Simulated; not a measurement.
## What DFT gives for Co₃RuC

```
Ru Co C
1.0
     3.68521    0.00000    0.00000
     0.00000    3.68521    0.00000
     0.00000    0.00000    3.68521
Ru Co C
1 3 1
Direct
  0.00000 0.00000 0.00000
  0.00000 0.50000 0.50000
  0.50000 0.00000 0.50000
  0.50000 0.50000 0.00000
  0.50000 0.50000 0.50000
```

The numbers come from plane-wave PAW DFT: r2SCAN, no spin polarisation, 500 eV, 9×9×9 Γ-centred k points, fermi-dirac occupations (width 0.0516 eV). Nothing was relaxed.

Question: What is the formation energy?

Answer: 0.58 eV an atom against the elements' usual phases (free molecules for gases, crystals otherwise, with no correction for O₂ or N₂), so at this geometry it isn't bound against them. Relaxing would lower it.

Question: Metal or insulator?

Answer: It is a metal, with about 9.3 states/eV a cell as the mean within 0.25 eV of the Fermi level, mostly Co d (61 %) and Ru d (34 %).

Question: What does the stress say?

Answer: The pressure is 6.3 GPa (compression positive), so with the atoms held at these fractions the cell would first expand.

Question: Describe some of the short contacts.

Answer: Co–C at 1.84 Å: least valence density 0.92 e/Å³ and ELF 0.35 there. Ru–Co at 2.61 Å: least valence density 0.35 e/Å³ and ELF 0.29 there. These are pseudo-fields; inside the PAW spheres they differ from the all-electron ones.

Question: Are the atoms at rest?

Answer: The forces vanish by the symmetry of the sites.

Origin: a known structure type with other elements, at an estimated volume, so it need not be a known compound. Caveats: no spin polarisation, so a magnetic state may lie lower.

Run time: the run behind this (5 atoms in its input) took 46 s (wall time) on one thread (processor not recorded). The program was a development build.
